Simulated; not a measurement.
A starting guess for ZnGaNO:

```
CELL_PARAMETERS angstrom
      3.21950     0.00000     0.00000
     -1.60975     2.78817     0.00000
      0.00000     0.00000    10.39164
ATOMIC_POSITIONS crystal
  Ga 0.33333 0.66667 0.00000
  N  0.33333 0.66667 0.18870
  Ga 0.66667 0.33333 0.24829
  N  0.66667 0.33333 0.43698
  Zn 0.33333 0.66667 0.49657
  O  0.33333 0.66667 0.68788
  Zn 0.66667 0.33333 0.74829
  O  0.66667 0.33333 0.93959
```

### Question
What pressure and largest force component does plane-wave PAW PBEsol find here?

### Answer
1.8 GPa and 2.03 eV/Å.

### Question
Cell and atoms are relaxed under the start's symmetry. What changes?

### Answer
The volume grows by 1.2 % and the energy changes by -55 meV/atom; space group P3m1. Structure at the end of this first relaxation, on a coarse k-mesh:
```
CELL_PARAMETERS angstrom
      3.25789     0.00000     0.00000
     -1.62894     2.82141     0.00000
      0.00000     0.00000    10.27386
ATOMIC_POSITIONS crystal
  Ga 0.33333 0.66667 0.00348
  N  0.33333 0.66667 0.18686
  Ga 0.66667 0.33333 0.25790
  N  0.66667 0.33333 0.44149
  Zn 0.33333 0.66667 0.48722
  O  0.33333 0.66667 0.70248
  Zn 0.66667 0.33333 0.72350
  O  0.66667 0.33333 0.94336
```

The start of the workflow was typed in or built on a structure type; the Crystallography Open Database copy checked does not list it. Whether it is the stable phase at ambient conditions was not checked. The cell was relaxed with PBEsol under the symmetry of its start; whether a distortion lowers the energy is not shown.

Potentials: the earlier of the program's two PAW sets. The files were generated under PBE; for other functionals the program regenerates the frozen cores, and for LDA and PBEsol the local potential too.
